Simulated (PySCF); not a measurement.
CH3ClFNSi2 (SMILES F[Si@]1(Cl)N=C[SiH2]1): properties at several levels of theory

```
quantity                         value                  level  conditions
--------------------------  ----------  ---------------------  ----------
dipole moment                   2.96 D   PBE/def2-TZVP, PySCF         [1]
dipole moment                   3.24 D  PBE0/def2-TZVP, PySCF         [1]
highest occupied level        -6.10 eV   PBE/def2-TZVP, PySCF         [1]
highest occupied level        -7.44 eV  PBE0/def2-TZVP, PySCF         [1]
mean static polarisability  82.5 bohr³   PBE/def2-TZVP, PySCF         [1]
mean static polarisability  79.2 bohr³  PBE0/def2-TZVP, PySCF         [1]
orbital gap                    3.23 eV   PBE/def2-TZVP, PySCF         [1]
orbital gap                    5.66 eV  PBE0/def2-TZVP, PySCF         [1]
```

[1] gas phase, geometry PBE-D3(BJ)/def2-SVP.

Levels differ between rows, so values are not all on one footing.
